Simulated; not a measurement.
Polymorphs of AlPt, each relaxed with PBEsol in a plane-wave PAW code:

A: P2_13
a = b = c = 4.8685 Å, α = β = γ = 90.00°

```tsv
atom	site	symmetry	x	y	z
Al	4a	.3.	0.8442	0.8442	0.8442
Pt	4a	.3.	0.1540	0.1540	0.1540
```

B: CsCl type (Pm-3m)
a = b = c = 3.0605 Å, α = β = γ = 90.00°

| atom | site | symmetry | x | y | z |
|---|---|---|---|---|---|
| Al | 1a | m-3m | 0.0000 | 0.0000 | 0.0000 |
| Pt | 1b | m-3m | 0.5000 | 0.5000 | 0.5000 |

Problem. Rank these by energy per atom at 0 K (lowest first), as PBEsol gives it.

Solution. A (+0 meV/atom), B (+114 meV/atom)

Standing as an ambient phase not checked: A; B. All cells were relaxed under the symmetry of their starts (and spin orders); stability against distortions was not tested throughout. Rows with no word on spin ran without spin polarisation. Scalar-relativistic: spin–orbit coupling is off unless named, which matters more the heavier the elements.

Energies hold the estimated change up to a 700 eV cutoff; steps of a few meV lie near the error of the meshes.

Potentials: the later of the program's two PAW sets.
